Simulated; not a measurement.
## Screening candidate structures of Ca₄Ge₂N

Level of theory: DFT PBE, scalar-relativistic, plane waves, PAW. Each cell gets a short relaxation within its symmetry: 420 eV, a coarse mesh through Γ, smearing of 0.2 eV, at most 16 steps to 0.08 eV/Å and 0.8 GPa. No spin polarisation. Energies are free energies per atom, good to about 0.1 eV/atom between metallic cells, end volumes are rough, and groups of ends are read at 0.1 Å.

The candidates are structure types from databases with the species swapped, cells proposed by chemical analogy and random cells on Wyckoff sites, with guessed sizes.

| # | made from | sites | V start (Å³/atom) |
| --- | --- | --- | --- |
| 1 | Cs2PdCl4 cell (P4/mmm) | Ca 4j; Ge 2e; N 1a | 22.8 |
| 2 | random sites (P6/mmm) | Ca 3f, 1a; Ge 2e; N 1b | 22.2 |
| 3 | random sites (I4/mmm) | Ca 8j; Ge 4e; N 2b | 20.4 |
| 4 | random sites (P-4m2) | Ca 1c, 2g, 1b; Ge 2e; N 1a | 21.0 |
| 5 | random sites (R32) | Ca 9e, 3a; Ge 6c; N 3b | 21.0 |
| 6 | random sites (F-43m) | Ca 16e; Ge 4c, 4b; N 4a | 24.6 |
| 7 | random sites (P3m1) | Ca 3d, 1b; Ge 1a, 1a; N 1b | 25.7 |
| 8 | random sites (P31m) | Ca 3c, 1a; Ge 2b; N 1a | 21.8 |
| 9 | random sites (I4/mmm) | Ca 8j; Ge 4e; N 2a | 23.0 |
| 10 | random sites (I-4m2) | Ca 8i; Ge 4f; N 2a | 20.5 |
| 11 | random sites (C2/m) | Ca 2a, 2c, 4g; Ge 4e; N 2d | 19.8 |
| 12 | random sites (P6mm) | Ca 3c, 1a; Ge 2b; N 1a | 24.4 |
| 13 | K2NiF4 cell (I4/mmm) | Ca 4c, 4e; Ge 4e; N 2a | 17.0 |
| 14 | PrRe4Si2 cell (Cmmm) | Ca 4j, 4i; Ge 4j; N 2a | 19.8 |
| 15 | random sites (P6/mmm) | Ca 3g, 1a; Ge 2c; N 1b | 24.7 |
| 16 | proposed by analogy (P4/mmm) | Ca 2f, 2g; Ge 2h; N 1a | 21.0 |
| 17 | Ag2HgI4 cell (P-42m) | Ca 4n; Ge 2f; N 1a | 22.2 |
| 18 | random sites (F-43m) | Ca 16e; Ge 4a, 4c; N 4b | 23.6 |
| 19 | Na4HgP2 cell (R-3m) | Ca 6c, 6c; Ge 6c; N 3a | 25.3 |
| 20 | proposed by analogy (I4/mmm) | Ca 4c, 4e; Ge 4e; N 2a | 21.1 |
| 21 | K4CdP2 cell (R-3m) | Ca 6c, 6c; Ge 6c; N 3b | 25.1 |
| 22 | random sites (I4/mmm) | Ca 8h; Ge 4c; N 2b | 22.9 |
| 23 | random sites (P-6m2) | Ca 2g, 2i; Ge 1f, 1d; N 1e | 22.4 |
| 24 | Na2H4Pt cell (I4/mmm) | Ca 8h; Ge 4d; N 2a | 21.0 |
| 25 | random sites (Cmmm) | Ca 4k, 2a, 2b; Ge 4l; N 2c | 19.8 |
| 26 | proposed by analogy (P-3m1) | Ca 2d, 2d; Ge 2c; N 1a | 21.6 |
| 27 | random sites (R-3m) | Ca 9d, 3a; Ge 6c; N 3b | 24.9 |
| 28 | Cu2WS4 cell (I-42m) | Ca 8i; Ge 4c; N 2a | 22.5 |
| 29 | proposed by analogy (Cmce) | Ca 8e, 8f; Ge 8f; N 4a | 20.9 |
| 30 | La2PdO4 cell (I4/mmm) | Ca 4d, 4c; Ge 4e; N 2a | 19.4 |
| 31 | random sites (I4mm) | Ca 8c; Ge 4b; N 2a | 23.1 |
| 32 | KCr2S4 cell (P2/m) | Ca 2m, 2n; Ge 1f, 1g; N 1d | 21.1 |

Task: Which candidates end lowest after the short relaxation, and how do the others rank?

Result: The lowest end has space group I4/mmm (No. 139) and 24.5 Å³/atom; candidates 13, 20 and 29 all fall into it. The lowest start before relaxing, candidate 20, is one of them. 3 other ends lie within 0.1 eV/atom of it, so the top isn't resolved yet.

| # | E start (eV/atom) | E end (eV/atom) | end group | V end (Å³/atom) | finished | same end as |
| --- | --- | --- | --- | --- | --- | --- |
| 29 | 0.23 | 0.00 | I4/mmm | 24.5 | yes | - |
| 13 | 0.78 | 0.00 | I4/mmm | 24.8 | yes | 29 |
| 20 | 0.14 | 0.00 | I4/mmm | 24.6 | yes | 29 |
| 8 | 2.72 | 0.02 | P-62m | 23.0 | stopped early | - |
| 16 | 0.17 | 0.06 | P4/mmm | 24.5 | yes | - |
| 28 | 1.70 | 0.06 | I-42m | 23.5 | stopped early | - |
| 32 | 2.66 | 0.14 | P2/m | 24.3 | yes | - |
| 24 | 0.84 | 0.15 | I4/mmm | 27.6 | yes | - |
| 31 | 1.77 | 0.15 | I4/mmm | 27.2 | yes | 24 |
| 26 | 0.44 | 0.16 | P-3m1 | 24.9 | yes | - |
| 1 | 0.64 | 0.21 | P4/mmm | 27.7 | yes | - |
| 12 | 2.67 | 0.30 | P6/mmm | 23.6 | yes | - |
| 30 | 0.85 | 0.32 | I4/mmm | 25.8 | yes | - |
| 21 | 0.52 | 0.32 | R-3m | 26.1 | yes | - |
| 15 | 1.17 | 0.33 | P6/mmm | 22.9 | yes | 12 |
| 19 | 0.71 | 0.33 | R-3m | 25.8 | stopped early | 21 |
| 17 | 1.65 | 0.35 | P-42m | 29.1 | yes | - |
| 22 | 1.24 | 0.45 | I4/mmm | 31.8 | yes | - |
| 5 | 1.67 | 0.48 | R32 | 27.9 | stopped early | - |
| 7 | 1.95 | 0.55 | P3m1 | 30.1 | yes | - |
| 3 | 3.26 | 0.60 | I4/mmm | 30.6 | stopped early | - |
| 6 | 0.85 | 0.65 | F-43m | 32.0 | yes | - |
| 18 | 1.06 | 0.65 | F-43m | 31.8 | yes | 6 |
| 14 | 2.56 | 0.65 | Cmmm | 26.4 | stopped early | - |
| 23 | 1.86 | 0.69 | P-6m2 | 33.8 | stopped early | - |
| 25 | 1.81 | 0.82 | P4/mmm | 27.4 | yes | - |
| 9 | 3.31 | 0.85 | I4/mmm | 37.9 | yes | - |
| 27 | 1.58 | 0.88 | R-3m | 28.4 | stopped early | - |
| 11 | 2.88 | 1.02 | C2/m | 22.0 | stopped early | - |
| 4 | 2.16 | 1.09 | P4/mmm | 34.4 | yes | - |
| 2 | 4.66 | 1.21 | P6/mmm | 58.9 | yes | - |
| 10 | 1.75 | 1.21 | I-4m2 | 25.9 | yes | - |

Energies count from the lowest end; groups are read at 0.1 Å. Cells stopped early, at the step cap or the time limit, are upper bounds. Ends are matched loosely, so a merged end can be a slightly distorted copy, and ends listed apart can be strained forms of one structure.

A magnetic state wasn't ruled out in cells without spin, among them I4/mmm at 27.6 Å³/atom. The runs shown took about 62 CPU minutes on Intel(R) Xeon(R) Processor @ 2.70GHz, a shared host. Some types were kept out of the candidates beforehand, so the set may lack a known form.
